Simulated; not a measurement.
Crystals of one structure type (rock salt) and one family of elements, relaxed and computed with plane-wave PAW PBEsol.

```
crystal  gap (eV)  electron conductivity mass (mₑ)
-------  --------  -------------------------------
BaTe         1.46                             0.35
SrTe         1.57                             0.33
MgSe         1.78                             0.28
CaSe         1.88                             0.37
BaS          2.04                             0.42
CaS          2.16                                ?
SrO          3.20                             0.50
```

### Question
Fit a straight line to ln m* against ln E_g and predict the withheld value.

### Answer
Least squares on the 6 shown rows: ln m* = 0.57 × ln E_g + (-1.370), with a scatter of 11 %. For CaS this gives 0.39. The run itself gave 0.40, within the scatter.

All cells were relaxed under the symmetry of their starts (and spin orders); stability against distortions was not tested throughout. Spin–orbit coupling is left out wherever it is not named.

Potentials: the later of the program's two PAW sets.
